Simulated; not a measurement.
**Cd₃PdN: settings compared**

Run with:

```bash
dft run input.yaml --threads 1 --pin off --max-ram 2560MiB --backend cpu --events-out ev --progress --plain --runs-dir out
```

The input file (plane waves):

```yaml
crystal:
  lattice:
    - [4.614203, 0.0, 0.0]
    - [0.0, 4.614203, 0.0]
    - [0.0, 0.0, 4.614203]
  atoms:
    - { symbol: Pd, position: [0.0, 0.0, 0.0] }
    - { symbol: Cd, position: [0.0, 0.5, 0.5] }
    - { symbol: Cd, position: [0.5, 0.0, 0.5] }
    - { symbol: Cd, position: [0.5, 0.5, 0.0] }
    - { symbol: "N", position: [0.5, 0.5, 0.5] }
  symmetry: { tolerance: 0.0003 }
kpoints:
  mp_grid: { grid: [4, 4, 4], shift: [0, 0, 0] }
magnetization:
  spin_polarized: false
scf:
  occupations: { method: fermi_dirac, width: 0.1192 }
hamiltonian:
  pseudopotentials: { kind: paw }
  xc: r2scan
basis:
  ecutwfc: 500
output:
  forces: true
  stress: true
  eigenvalues: true
```

Origin of the cell: a known structure type with other elements, at an estimated volume, so it need not be a known compound.

Output of this run (shortened):

```
SCF iter   1: F=—  HF=-32173.231174 eV  Δρ=1.09e-2  dr2=1.38e-1  dr2_τ=8.62e-2  defer=2
SCF iter   2: F=—  HF=-32173.253635 eV  Δρ=5.63e-3  dr2=1.53e-2  dr2_τ=4.70e-3  defer=7
SCF iter   3: F=—  HF=-32173.254563 eV  Δρ=2.82e-3  dr2=6.79e-3  dr2_τ=5.97e-4  defer=7
SCF iter   4: F=—  HF=-32173.254415 eV  Δρ=1.33e-3  dr2=2.58e-3  dr2_τ=3.52e-4  defer=7
SCF iter   5: F=—  HF=-32173.254244 eV  Δρ=4.07e-4  dr2=1.49e-4  dr2_τ=1.42e-5  defer=7
SCF iter   6: F=—  HF=-32173.254321 eV  Δρ=1.64e-4  dr2=2.36e-5  dr2_τ=1.41e-6  defer=7
SCF iter   7: F=—  HF=-32173.254359 eV  Δρ=3.69e-5  dr2=1.70e-6  dr2_τ=8.91e-8  defer=7
SCF iter   8: F=—  HF=-32173.254361 eV  Δρ=1.15e-5  dr2=1.88e-7  dr2_τ=6.12e-9  defer=7
SCF iter   9: F=-32173.254362 eV  HF=-32173.254362 eV  Δρ=4.21e-6  dr2=2.15e-8  dr2_τ=7.97e-10
SCF 1 converged in 9 iterations: F = -32173.254362 eV  dr2 = 2.15e-8
SCF converged after 9 iterations
Free energy (F): -32173.254362 eV
Harris-Foulkes:  -32173.254362 eV  (|F-HF|=1.88e-8)
Internal energy: -32173.187614 eV  (E = F + TS)
E sigma→0 (E₀):  -32173.220988 eV
Entropy (-TS):   -0.066747 eV (-13.349 meV/atom)
Fermi energy:    12.792220 eV
--- Per-component energies (eV) ---
  E_band       = -1599.305354
  E_kinetic    = 2156.374136
  E_local      = -11778.670678  (includes V_loc(G=0)·N_el)
  E_nonlocal   = 368.659895
  E_hartree    = 5341.182061
  E_xc         = -721.040075
  E_vxc        = -1049.172129  (∫ρ·V_xc dr)
  E_paw        = -16219.937667  (= ΣΔE_a)
  E_vpaw       = -2052.732956  (= ΣTr[D̂ρ^β])
  E_aug_tail   = 0.000141  (compensation charges beyond the density's cutoff)
  E_vtau       = 73.870924  (kinetic-family band-sum trace: ∫τ·v_τ [+ j·A + Jᵃ·Aᵃ] dr)
  E_ewald      = -11317.579466
  E_core_change = -2.175963  (= ΣΔE_core)
  E_smearing   = -0.066747  (= −TS)
  Σ components = -32173.254362   (vs F -32173.254362, Δ=0.00e0)
--- Forces (eV/Å), atoms counted from 1 ---
  atom   1  Pd    -0.000000     0.000000     0.000000
  atom   2  Cd     0.000000    -0.000000     0.000000
  atom   3  Cd     0.000000    -0.000000     0.000000
  atom   4  Cd     0.000000     0.000000    -0.000000
  atom   5  N      0.000000     0.000000    -0.000000
  max |Σ_I F_I| component: 0.0 eV/Å
--- Stress (GPa, compression-positive) ---
       -6.615711      -0.000000       0.000000
       -0.000000      -6.615711       0.000000
        0.000000       0.000000      -6.615711
  P = ⅓ Tr σ = -6.6157 GPa (-66.157 kbar)
```

The same input was run again with these changes:

1. `hamiltonian.xc` r2scan → pbe; `scf.occupations.width` 0.1192 → 0.001
2. `scf.initial_density.chi_scale` default → 0.0; `scf.algorithm` default → direct_min
3. `scf.eigensolver.kind` default → davidson
4. `magnetization` { spin_polarized: false } → { spin_polarized: true, spin_orbit: true }; `hamiltonian.pseudopotentials` { kind: paw } → { kind: nc }; `scf.max_iter` default → 75; typed moments: none

```
 run            end  SCF iterations  P (GPa)  max force component (eV/Å)  moment (μB)  ΔE(σ→0) (meV/atom)
base      converged               9    -6.62                       0.000            –                   0
   1      converged               7    -3.88                       0.000            –                   –
   2      converged               9    -6.62                       0.000            –                0.00
   3      converged               9    -6.62                       0.000            –                0.00
   4  input refused               0        –                           –            –                   –
```

Energies are compared only where functional, datasets, charge and starting cell are the same.

Caveats of the base run: no moments, though an odd count or open d shells may carry them; the k mesh is coarse if the cell is a metal.

The base run took 4.5 s on 1 thread of Intel(R) Xeon(R) 6975P-C (Granite Rapids), with other jobs on the host, peak memory 0.62 GiB, from the program's own first density.
